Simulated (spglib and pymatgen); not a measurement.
# Si3Ru2: a form to analyse

```cif
data_Ru16Si24
_chemical_formula_sum 'Si24 Ru16'
_space_group_name_H-M_alt 'Pbcn'
_space_group_IT_number 60
_space_group_name_Hall '-P 2n 2ab'
_cell_length_a 11.09096
_cell_length_b 8.95126
_cell_length_c 5.54270
_cell_angle_alpha 90.000
_cell_angle_beta 90.000
_cell_angle_gamma 90.000
loop_
_space_group_symop_operation_xyz
  'x, y, z'
  '-x, -y, -z'
  '-x+1/2, -y+1/2, z+1/2'
  'x+1/2, y+1/2, -z+1/2'
  'x+1/2, -y+1/2, -z'
  '-x+1/2, y+1/2, z'
  '-x, y, -z+1/2'
  'x, -y, z+1/2'
loop_
_atom_site_label
_atom_site_type_symbol
_atom_site_symmetry_multiplicity
_atom_site_Wyckoff_symbol
_atom_site_fract_x
_atom_site_fract_y
_atom_site_fract_z
_atom_site_occupancy
Si1 Si 8 d 0.13205 0.39621 0.10366 1
Si2 Si 8 d 0.17970 0.06283 0.91323 1
Si3 Si 8 d 0.42588 0.29441 0.05818 1
Ru1 Ru 4 c 0.00000 0.57618 0.25000 1
Ru2 Ru 4 c 0.00000 0.03989 0.25000 1
Ru3 Ru 8 d 0.24558 0.18777 0.26305 1
```

Task: List the strongest reflections for Cu Kα radiation (λ = 1.54184 Å).

Result: Simulated powder pattern, Cu Kα, λ = 1.54184 Å (kinematic, ideal powder, no thermal factors, no anomalous dispersion; the 30 strongest lines at most, above 1 %, up to 2θ = 90°):

| 2θ (°) | I/Imax (%) | hkl |
|---|---|---|
| 25.58 | 100 | (220)+(021) |
| 32.29 | 29 | (400) |
| 32.30 | 28 | (002) |
| 37.64 | 3.4 | (411) |
| 37.65 | 3.6 | (212) |
| 37.89 | 7.6 | (231) |
| 40.69 | 3.7 | (302) |
| 41.64 | 52 | (421) |
| 41.65 | 56 | (222) |
| 46.32 | 37 | (402) |
| 46.74 | 65 | (241) |
| 51.72 | 4.9 | (150) |
| 53.64 | 17 | (620) |
| 53.67 | 18 | (023) |
| 64.02 | 8.0 | (622) |
| 64.03 | 5.9 | (423) |
| 64.71 | 7.3 | (061)+(260) |
| 67.57 | 3.8 | (800) |
| 67.61 | 3.1 | (004) |
| 67.91 | 13 | (641) |
| 67.93 | 12 | (243) |
| 73.53 | 6.8 | (821) |
| 73.56 | 8.2 | (224) |
| 74.18 | 6.1 | (461) |
| 74.18 | 5.6 | (262) |
| 76.89 | 8.2 | (802) |
| 76.92 | 8.3 | (404) |
| 83.22 | 2.7 | (660) |
| 83.24 | 3.5 | (063) |
| 86.18 | 14 | (643) |

The structure is the DFT-relaxed one (GGA, GGA+U or r2SCAN) of Materials Project entry mp-22192. Analysis: spglib and pymatgen, 0.01 Å.
